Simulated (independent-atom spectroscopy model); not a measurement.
**Ta₂O₅: electron backscattering and penetration**

Material: Ta₂O₅, density 8.2 g/cm³ (nominal value). Monte Carlo simulation with 6000 electron tracks, free-atom Dirac elastic cross sections and the Joy-Luo stopping power; no straggling, secondaries or channelling.

Beam tilt 0° from the normal.

```
beam (keV)  backscatter coefficient  mean exit energy / beam energy  depth holding 99 % of tracks (nm)  median deposition depth (nm)  radius holding 90 % of exits (nm)
         3                     0.36                            0.71                                 69                            21                                 31
        10                     0.38                            0.75                                400                           120                                200
        30                     0.41                            0.74                               2200                           660                               1200
```

Run: 1.2 s of CPU time on 1 thread of Intel(R) Xeon(R) Processor @ 2.60GHz (shared host), peak memory 0.87 GiB.
